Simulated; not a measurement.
Cr2C:
```xyz
6
Lattice="3.1424 0.0000 0.0000 0.0000 3.1424 0.0000 0.0000 0.0000 5.6374" Properties=species:S:1:pos:R:3 pbc="T T T"
Cr     0.0000     0.0000     0.0000
Cr     1.5712     1.5712     0.0000
Cr     1.5712     0.0000     2.0375
Cr     0.0000     1.5712     3.5999
C      1.5712     0.0000     4.0464
C      0.0000     1.5712     1.5909
```
The run is spin-polarised; directions of the spins, atom by atom: 0 0 ↑ ↑ 0 0.

Relaxed with r²SCAN. Special points in fractions of this cell's reciprocal vectors: Γ (0.000, 0.000, 0.000); X (0.000, 0.500, 0.000); M (0.500, 0.500, 0.000); Z (0.000, 0.000, 0.500); R (0.000, 0.500, 0.500); A (0.500, 0.500, 0.500).

### Question
List the band energies nearest the Fermi level at these points for plane-wave PAW r²SCAN.

### Answer
In eV from the Fermi level; about four levels below and three above (degenerate sets whole), none deeper than 8.9 eV; points with the same levels are listed once.

| k | below | above |
|---|---|---|
| Γ ↑ | -1.67 -1.67 -1.05 -1.02 | 0.14 0.78 0.78 |
| X ↑ | -0.87 -0.87 -0.32 -0.32 | 0.36 0.36 0.47 0.47 |
| M ↑ | -0.86 -0.86 -0.20 -0.20 | 0.04 0.04 1.86 1.86 |
| Z ↑ | -1.62 -1.62 -1.12 -0.75 | 0.22 0.48 0.48 |
| R ↑ | -0.96 -0.96 -0.71 -0.71 | 0.28 0.28 0.64 0.64 |
| A ↑ | -2.72 -2.72 -0.86 -0.86 | 0.14 0.14 0.31 0.31 |
| Γ ↓ | -1.99 -1.99 -0.31 -0.31 | 0.48 0.83 0.92 |
| X ↓ | -1.72 -1.72 -1.32 -1.32 | 0.04 0.04 0.18 0.18 |
| M ↓ | -1.93 -1.93 -1.84 -1.84 | 0.16 0.16 1.49 1.49 |
| Z ↓ | -1.52 -1.11 -0.59 -0.59 | 0.40 0.72 0.72 |
| R ↓ | -0.73 -0.73 -0.58 -0.58 | 0.29 0.29 1.40 1.40 |
| A ↓ | -3.02 -3.02 -1.48 -1.48 | 0.33 0.33 1.48 1.48 |

Space group P4/nmm. A made-up cell: these elements were put on the sites of a structure type; neither database checked (COD, Materials Project) lists it. Whether it is the stable phase at ambient conditions was not checked. The cell was relaxed with r²SCAN under the symmetry of its start; its stability against distortions is not shown here. The final state is ferromagnetic, chosen from 2 collinear starts compared on coarse meshes (ties went to the first, and starts can fall back to one state), not a proven ground state. Other orbital occupations within this spin state were not tried.

Potentials: the later of the program's two PAW sets.
